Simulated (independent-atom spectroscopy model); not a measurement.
Calculated thin-foil intensities (RBEB ionisation, xraylib yields and rates) for an ideal detector. Only a fixed set of main lines is modelled (Kα, Kβ; from Sc Lℓ, Lη, Lα, Lβ1-4,6,15, Lγ1-3; from Gd Mα and Mβ, which are rough), and Siegbahn partners within 80 eV are merged at their weighted mean. Lines under 0.5 % are left out. Conditions: 200 keV beam, spectrum up to 10 keV.

Task: Which composition gives this spectrum?

```csv
energy (keV),relative intensity
3.045,3.7
3.272,1.2
3.443,100.0
3.663,42.3
3.734,17.7
3.792,0.76
3.905,11.8
4.132,5.1
4.289,1.3
4.376,3.5
4.838,32.1
5.263,14.2
5.276,2.2
5.363,3.3
5.613,5.2
6.054,2.4
6.335,1.3
```

In this model the signal per atom, relative to the largest, is 1.00 for the peak at 3.443, 0.964 for the peak at 4.838.

A. Ce₃Sn₇
B. CeSn₃
C. Ce₃Sn
D. Ce₃Sn₅

Result: B. Assignments: 3.045 Sn Lℓ, 3.272 Sn Lη, 3.443 Sn Lα1,2, 3.663 Sn Lβ1, 3.734 Sn Lβ3,4, 3.792 Sn Lβ6, 3.905 Sn Lβ2,15, 4.132 Sn Lγ1, 4.289 Ce Lℓ, 4.376 Sn Lγ2,3, 4.838 Ce Lα1,2, 5.263 Ce Lβ1, 5.276 Ce Lβ4, 5.363 Ce Lβ3, 5.613 Ce Lβ2,15, 6.054 Ce Lγ1, 6.335 Ce Lγ2,3. Intensity over signal per atom gives Sn 100.0/1.00 ≈ 100, Ce 32.1/0.964 ≈ 33, in the ratio 3 : 1.
